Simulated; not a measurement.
## TlPd$_{3}$: stiffness from a series of strains

```xyz
4
Lattice="-2.0730 2.0730 3.7485 2.0730 -2.0730 3.7485 2.0730 2.0730 -3.7485" Properties=species:S:1:pos:R:3 pbc="T T T"
Tl    0.0000    0.0000    0.0000
Pd    0.0000    2.0730    1.8742
Pd    2.0730    0.0000    1.8742
Pd    0.0000    0.0000    3.7485
```

Atoms are numbered in the order listed.

The conventional cell has a = 4.146 Å, b = 4.146 Å, c = 7.497 Å, α = 90.00°, β = 90.00°, γ = 90.00°. Tl (atom 1) has 12 Pd at 2.79 to 2.93 Å as nearest neighbours. Pd (atom 2) has 4 Tl at 2.79 Å and 8 Pd at 2.79 to 2.93 Å as nearest neighbours. Pd (atom 4) is surrounded by 8 Pd at 2.79 Å and 4 Tl at 2.93 Å.

The cell is COD entry 1522856, as deposited and not checked against the literature; nothing was relaxed.

Spin polarisation is left out, and whether a magnetic state lies lower isn't shown here.

No spin–orbit coupling, which matters for the heavy atoms here.

Level of theory: DFT, PBEsol, all-electron LAPW, scalar-relativistic.

Numerical set-up: a Γ-centred 12×12×12 k mesh, Fermi–Dirac smearing of 0.08 eV, basis error target 1 meV/atom, no spin polarisation.

The strain is applied along the Cartesian axes of the cell as listed (the other components stay zero). Fractional coordinates are held (clamped ions).

σ is the change of stress from the unstrained cell, whose pressure is -0.07 GPa (positive in compression); in σ tension is positive, so slopes are stress–strain coefficients at that pressure. In a metal the k mesh adds noise.

Only quantities that a quadratic follows smoothly over the whole series are listed; rougher ones are left out.

```csv
εzz,σzz (GPa),σxx (GPa)
-0.0200,-4.13,-3.30
0.0000,0.00,0.00
0.0100,1.89,1.48
0.0200,3.66,2.85
```

Question: Fit the series and read off the stiffness at zero strain.

Answer: Least-squares fits y = p0 + p1 x + p2 x² to the rows give σzz (GPa): p1 = 195, p2 = -590; σxx (GPa): p1 = 154, p2 = -560. So C33 = 195 GPa and C13 = 154 GPa, for these axes.

Question: One run, at εzz = -0.0100, is withheld. Predict its row.

Answer: The fits give -2.01, -1.59; the run gave -2.01, -1.59.

Run times: 5 timed runs behind this (inputs of 4 atoms) took 5.8 to 8.6 min of wall time each (median 6.8 min), on one thread of AMD EPYC 7R43 (Zen 3) or Arm Neoverse V1. Launch command: `dft run input.yaml --threads 1 --pin off --max-ram 4096MiB --backend cpu --events-out ev --progress --plain --runs-dir out`. The hosts were shared with other jobs. The program was a development build.
